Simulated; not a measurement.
According to PBE (plane waves, PAW), La3Tl in the Cu3Au type structure (Pm-3m) relaxes to a = 5.083 Å. Tl has 12 nearest neighbours from 3.59 Å (cuboctahedral). Against the elements it lies at -0.24 eV/atom, with no fitted shifts.

Electronic character: metallic (no gap). The magnetic state found is non-magnetic (starting moments vanished).

The workflow started from a Materials Project entry (that database holds measured and hypothetical structures alike); the Crystallography Open Database files this formula in space group No. 221, but the cells were not matched. Its standing as an ambient phase is unchecked. The cell was relaxed with PBE under the symmetry of its start; whether a distortion lowers the energy is not shown. The workflow began spin-polarised and lost its moments. The references are the lowest solids computed at this level, not always the standard phases. Spin–orbit coupling is left out wherever it is not named.

Potentials: the later of the program's two PAW sets.
